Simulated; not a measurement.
**Data sheet: MoSe (DFT)**

MoSe:
Space group Pm-3m (No. 221); a = 3.1069 Å, b = 3.1069 Å, c = 3.1069 Å, α = 90.00°, β = 90.00°, γ = 90.00°

```csv
atom,site,symmetry,x,y,z
Mo,1a,m-3m,0.0000,0.0000,0.0000
Se,1b,m-3m,0.5000,0.5000,0.5000
```

Space group Pm-3m (No. 221), CsCl type; conventional cell a = 3.107 Å, b = 3.107 Å, c = 3.107 Å, α = 90.00°, β = 90.00°, γ = 90.00°.

Method: plane-wave PAW PBEsol. Structure relaxed to zero pressure with the same functional. Other levels are named where they apply.

Cell and energy:

```json
{
 "volume_per_atom": "15.00 Å³",
 "density": "9.68 g/cm³",
 "Formation energy from the elements (no fitted shifts)": "-0.024 eV/atom"
}
```

Electronic structure:

```json
{
  "electronic_character": "metallic (no gap)",
  "Density of states at the Fermi level": "0.72 states/eV per atom (mean over ±0.08 eV)",
  "Gap with spin–orbit coupling": "none (metallic)"
}
```

Mechanics:

```json
{
 "Bulk modulus (Birch–Murnaghan fit)": "205 GPa",
 "Pressure derivative B′": "4.8",
 "Elastic constants (relaxed ions, GPa)": "C11 = 402, C12 = 105, C44 = 121",
 "mechanical_stability": "stable (all eigenvalues of C positive)",
 "hill_bulk_and_shear_moduli": "204 and 131 GPa",
 "Young's modulus": "324 GPa",
 "Poisson's ratio": "0.24",
 "debye_temperature_from_the_elastic_constants": "492 K"
}
```

Phonons:

```json
{
  "highest_zone_centre_frequency": "152 cm⁻¹",
  "zone_centre_stability": "no imaginary mode at Γ"
}
```

A made-up cell: these elements were put on the sites of a structure type; neither database checked (COD, Materials Project) lists it. Whether it is the stable phase at ambient conditions was not checked. The cell was relaxed with PBEsol under the symmetry of its start. The run is not spin-polarised. As this level gives no gap, shear constants depend on the k-mesh and smearing (Fermi–Dirac, 0.1 eV here). As this level gives no gap, phonon frequencies hold no LO–TO term and depend on the k-mesh and smearing (Fermi–Dirac, 0.1 eV here). The references are the lowest solids computed at this level, not always the standard phases. Spin–orbit coupling is left out wherever it is not named.

Potentials: the earlier of the program's two PAW sets. The files were generated under PBE; for other functionals the program regenerates the frozen cores, and for LDA and PBEsol the local potential too.
